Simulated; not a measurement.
Consider a crystal of LiRh in space group P-3m1 (No. 164), with Li on 2d; Rh on 2d. A trial structure of LiRh was built thus: ordered superstructure of hcp (sublattice all; occupants of the shared sites, in ratio, Li: 2, Rh: 2).

Level of theory: DFT PBE, scalar-relativistic, plane waves, PAW. Cutoff 420 eV, Γ-centred mesh, Gaussian smearing, no spin polarisation.

Energies over the elements count from the elements' standard structures at the same level, with no fitted energy shifts.

Problem. Which cell and coordinates does it relax to?

Solution.

Space group P-3m1 (No. 164). a = 2.726 Å, b = 2.726 Å, c = 9.099 Å, α = 90.00°, β = 90.00°, γ = 120.00°
| atom | site | symmetry | x | y | z |
| --- | --- | --- | --- | --- | --- |
| Li | 2d | 3m. | 0.3333 | 0.6667 | 0.8503 |
| Rh | 2d | 3m. | 0.3333 | 0.6667 | 0.3808 |

Li has 3 Rh at 2.63 Å, 6 Li at 2.73 Å and 3 Li at 3.15 Å; Rh is surrounded by 3 Li at 2.63 Å and 9 Rh at 2.68–2.73 Å. Another local minimum with the same sites may exist.

Problem. And its energy and gap?

Solution. The formation energy is −0.04 eV/atom and the gap on the 18×18×6 mesh of the 4-atom cell is 0 eV (a metal).

The last run used Gaussian smearing of 0.10 eV. For metals, differences of a few meV/atom aren't resolved. Symmetry constrained the relaxation, so the result can be a saddle point. Another cell of LiRh relaxed alike but with spin, in Fd-3m, lies 41 meV/atom lower, so this cell isn't the stable form at this level.

Wall times with 4 atoms in the input, where recorded: PBE single point (2 runs), 2.7 to 6.4 s each; PBE cell relaxation (3 runs), 9.9 s to 3.1 min each. They ran on one thread of Arm Neoverse V1 or Arm Neoverse V2. Launch command: `dft run input.yaml --threads 1 --pin off --max-ram 2048MiB --backend cpu --events-out ev --progress --plain --runs-dir out`. Each time covers all that its run computed. The hosts were shared, so the times are rough. The program was a development build.
